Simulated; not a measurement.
### Question
Each is relaxed and computed with an electronic-structure code at the PBEsol level (PAW). Which is the only metal?
(A) YB2, MoSi2 or CaC2 type
(B) BAs, P6_222 (B on 3d, As on 3c)
(C) AlBN2, chalcopyrite
(D) B4C, R-3m (B on 18h, B on 18h, C on 6c, C on 3b)

### Answer
A, YB2, MoSi2 or CaC2 type. YB2: metal; B4C: gap 1.46 eV (indirect); AlBN2: gap 2.69 eV (direct); BAs: gap 0.31 eV (indirect). Constructed cells (a structure type filled with these elements, in neither database checked): YB2, MoSi2 or CaC2 type. Typed or built starts, not in the databases checked: AlBN2, chalcopyrite; BAs, P6_222 (B on 3d, As on 3c). Not the usual ambient phase: BAs, P6_222 (B on 3d, As on 3c). Standing as an ambient phase not checked: B4C, R-3m (B on 18h, B on 18h, C on 6c, C on 3b). Unstable at this level: YB2, MoSi2 or CaC2 type. All cells were relaxed under the symmetry of their starts (and spin orders); stability against distortions was not tested throughout. Rows with no word on spin ran without spin polarisation. Spin–orbit coupling is left out wherever it is not named.

Potentials: the earlier of the program's two PAW sets. The files were generated under PBE; for other functionals the program regenerates the frozen cores, and for LDA and PBEsol the local potential too.
